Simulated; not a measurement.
A run. Input:

Input:
```yaml
crystal:
  lattice:
    - [3.1780480135, 0.0, 0.0]
    - [-1.5890240068, 2.7522703142, 0.0]
    - [0.0, 0.0, 7.8968163579]
  atoms:
    - { symbol: Sc, position: [0.3333333333, 0.6666666667, 0.7161451238] }
    - { symbol: Sc, position: [0.3333333333, 0.6666666667, 0.2838548762] }
    - { symbol: Ge, position: [0.0, 0.0, 0.0] }
    - { symbol: B, position: [0.0, 0.0, 0.5] }
    - { symbol: B, position: [0.6666666667, 0.3333333333, 0.5] }
kpoints:
  mp_grid: { grid: [15, 15, 5] }
basis: { xc_grid: 2 }
hamiltonian:
  xc: pbe
  pseudopotentials: { paw: { folder: ./paw }, kind: paw }
scf:
  occupations: { method: gaussian, width: 0.05 }
relax:
  f_tol: 0.01
  max_steps: 60
  cell: { stress_tol: 0.015 }
output: { eigenvalues: true }
```

Output (shortened):

```
Pseudopotential: Sc, paw, valence charge 11
Pseudopotential: Ge, paw, valence charge 14
Pseudopotential: B, paw, valence charge 3
Functional definition: PBE
Crystal: 5 atoms, lattice volume = 69.072 Å³
Basis set: ecut = 420 eV, 1371 PW (Γ), exchange–correlation on 48×48×108 points (8 copies of the dense FFT grid, shifted against one another)
Bands: 26, of which v1, the nominal top of the filled ones, is band 21 counted from 1 (20 counted from 0)
Symmetry: 12 space group operations
Space group: P-6m2 (ITA 187), of the structure as read, at distance tolerance 4.1e-5 Å
k-points: 81 of 1125 (time reversal used)
SCF 1 converged in 9 iterations: F = -8882.152033 eV  dr2 = 5.54e-8
relax step   1: F+E_penalty+E_count = -8882.15203269 eV  Δ(F+E_penalty+E_count) = +0.000e0 eV  max|allowed force component| = 1.789e-3 eV/Å  Δτ_max = 0.0000 Å  P = +0.082 GPa  Ω = 69.072 Å³  (9 SCF iters, dr2 threshold 1.00e-7 eV, accepted)
Crystal: 5 atoms, lattice volume = 69.222 Å³
Basis set: ecut = 420 eV, 1347 PW (Γ), exchange–correlation on 48×48×108 points (8 copies of the dense FFT grid, shifted against one another)
SCF 2 converged in 6 iterations: F = -8882.152191 eV  dr2 = 8.50e-10
relax step   2: F+E_penalty+E_count = -8882.15219148 eV  Δ(F+E_penalty+E_count) = -1.588e-4 eV  max|allowed force component| = 6.191e-3 eV/Å  Δτ_max = 0.0027 Å  P = -0.161 GPa  Ω = 69.222 Å³  energy of the carried Pulay correction = -5.740e-5 eV  (6 SCF …
Crystal: 5 atoms, lattice volume = 69.143 Å³
SCF 3 converged in 6 iterations: F = -8882.152349 eV  dr2 = 7.64e-10
relax step   3: F+E_penalty+E_count = -8882.15234888 eV  Δ(F+E_penalty+E_count) = -1.574e-4 eV  max|allowed force component| = 2.362e-3 eV/Å  Δτ_max = 0.0009 Å  P = -0.025 GPa  Ω = 69.143 Å³  energy of the carried Pulay correction = -2.776e-5 eV  (6 SCF …
Crystal: 5 atoms, lattice volume = 69.134 Å³
SCF 4 converged in 6 iterations: F = -8882.152353 eV  dr2 = 1.93e-11
relax step   4: F+E_penalty+E_count = -8882.15235297 eV  Δ(F+E_penalty+E_count) = -4.097e-6 eV  max|allowed force component| = 9.024e-4 eV/Å  Δτ_max = 0.0001 Å  P = -0.008 GPa  Ω = 69.134 Å³  energy of the carried Pulay correction = -2.476e-5 eV  (6 SCF …
Crystal: 5 atoms, lattice volume = 69.134 Å³
SCF 5 converged in 8 iterations: F = -8882.152384 eV  dr2 = 1.00e-15
relax step   5: F+E_penalty+E_count = -8882.15238432 eV  Δ(F+E_penalty+E_count) = -3.134e-5 eV  max|allowed force component| = 8.890e-4 eV/Å  Δτ_max = 0.0000 Å  P = -0.008 GPa  Ω = 69.134 Å³  stress off target by 9.83e-3 GPa  SCF on the basis re-selected at …
SCF converged after 8 iterations
Stability not checked: this state was not tested for a lower state beside it, because too few of the mixer's solves of this state at the end of the SCF gave a …
Free energy (F): -8882.152384 eV
Harris-Foulkes:  -8882.152384 eV  (|F-HF|=1.82e-12)
Internal energy: -8882.147883 eV  (E = F + TS)
E sigma→0 (E₀):  -8882.150134 eV
Entropy (-TS):   -0.004501 eV (-0.900 meV/atom)
Fermi energy:    11.536545 eV
--- Per-component energies (eV) ---
  E_band       = -344.424404
  E_kinetic    = 609.702526
  E_local      = -3525.201364  (includes V_loc(G=0)·N_el)
  E_nonlocal   = 515.140402
  E_hartree    = 1525.487821
  E_xc         = -311.719069
  E_vxc        = -357.072244  (∫ρ·V_xc dr)
  E_paw        = -4148.585559  (= ΣΔE_a)
  E_vpaw       = -637.969474  (= ΣTr[D̂ρ^β])
  E_aug_tail   = 0.000108  (compensation charges beyond the density's cutoff)
  E_ewald      = -3546.972748
  E_smearing   = -0.004501  (= −TS)
  E_closure    =  0.000000  (closes the sum)
  Σ components = -8882.152384   (vs F -8882.152384, Δ=0.00e0)
--- Forces (eV/Å), atoms counted from 1 ---
  atom   1  Sc     0.00000000     0.00000000    -0.00088902
  atom   2  Sc     0.00000000     0.00000000     0.00088902
  atom   3  Ge     0.00000000     0.00000000     0.00000000
  atom   4  B      0.00000000     0.00000000     0.00000000
  atom   5  B      0.00000000     0.00000000     0.00000000
  max |Σ_I F_I| component: 4.16e-17 eV/Å
--- Stress (GPa, compression-positive) ---
       -0.009828       0.000000       0.000000
        0.000000      -0.009828       0.000000
        0.000000       0.000000      -0.003270
  P = ⅓ Tr σ = -0.0076 GPa (-0.076 kbar)
--- Band table (eV; the first three rows and the last of 81) ---
  k-point 0: bands = ["-37.1890", "-37.1813", "-16.0120", "-15.8890", "-15.6242", "-15.6242", "-15.6158", "-15.6158", "-12.5596", "-12.5596", "-12.4335", "-12.4335", "-12.4221", "0.2630", "1.5535", "5.9904", "9.7299", "10.6676", "10.7265", "10.7265", …
  k-point 1: bands = ["-37.1889", "-37.1813", "-16.0087", "-15.8924", "-15.6242", "-15.6242", "-15.6158", "-15.6158", "-12.5596", "-12.5596", "-12.4335", "-12.4335", "-12.4221", "0.3206", "1.4459", "6.2255", "9.0735", "10.7301", "10.7301", "11.2156", …
  k-point 2: bands = ["-37.1888", "-37.1815", "-16.0030", "-15.8984", "-15.6242", "-15.6242", "-15.6157", "-15.6157", "-12.5596", "-12.5596", "-12.4335", "-12.4335", "-12.4220", "0.4397", "1.2512", "6.7612", "8.2121", "10.7361", "10.7361", "11.7754", …
  k-point 80: bands = ["-37.1212", "-37.1145", "-15.9324", "-15.9305", "-15.9175", "-15.9126", "-15.8972", "-15.8081", "-12.5346", "-12.5343", "-12.4505", "-12.4471", "-12.3875", "4.3611", "4.3622", "5.1984", "6.4724", "8.9638", "9.2186", "10.1277", …
--- Relaxed structure (4 steps of the walk, 4 accepted, 1 SCFs on fresh bases) ---
  F+E_penalty+E_count = -8882.15238432 eV   max|allowed force component| = 8.890e-4 eV/Å   (the final SCF, on the basis selected at the relaxed cell)
  cell:  # Å, volume = 69.1345 Å³
    - [3.1753722618945908, 2.8843337810092946e-11, 0.0]
    - [-1.587686130972274, 2.749953045258747, 0.0]
    - [0.0, 0.0, 7.917257207456269]
  atoms:
    - { symbol: Sc, position: [0.3333333333333333, 0.6666666666666665, 0.7159064804889116] }
    - { symbol: Sc, position: [0.3333333333333333, 0.6666666666666665, 0.2840935195110881] }
    - { symbol: Ge, position: [-1.4802973661453345e-17, -2.3684757860264052e-17, 0.0] }
    - { symbol: B, position: [-1.4802973661453342e-17, -2.3684757860264052e-17, 0.49999999999999994] }
    - { symbol: B, position: [0.6666666666666667, 0.33333333333333326, 0.49999999999999994] }
```

Cost: very roughly 110 core-seconds on shared cores.

The start of the workflow was typed in or built on a structure type; neither database checked (COD, Materials Project) lists it. Its standing as an ambient phase is unchecked. Symmetry was held in the PBE relaxation; whether a distortion lowers the energy is not shown. No spin polarisation was allowed. Scalar-relativistic: spin–orbit coupling is off unless named, which matters more the heavier the elements.

Potentials: the earlier of the program's two PAW sets.

The program is a plane-wave DFT code.
